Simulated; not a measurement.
The ambient, rock salt form of KCl, relaxed from a rattled cell without symmetry: Fm-3m (No. 225), cF8, rock salt type; a = b = c = 6.2934 Å, α = β = γ = 90.00°; Cl 4b (0.500, 0.500, 0.500); K 4a (0.000, 0.000, 0.000). These are r2SCAN (plane waves to 500 eV, PAW, scalar-relativistic) values and carry that method's errors. Element references, the lowest calculated here: K (C2/m, a slightly distorted form of the ambient bcc structure), Cl (Cmce); gases are represented by their molecular solids.

Total energies (eV/atom, σ → 0; comparable only within this code, potentials and settings):

```tsv
phase	E (eV/atom)
KCl (Fm-3m)	-1315.237
K (C2/m)	-1542.479
Cl (Cmce)	-1083.625
```

Problem. What is the formation energy of this Fm-3m form of KCl from the elements?

Solution. E_f = -1315.237 − [1 × (-1542.479) + 1 × (-1083.625)] / 2 = -2.18 eV/atom (-4.4 eV per formula unit).

Static energies, no anion corrections, no zero-point energy. Values are rounded to 0.01 eV/atom. The compounds carry no spin polarisation.
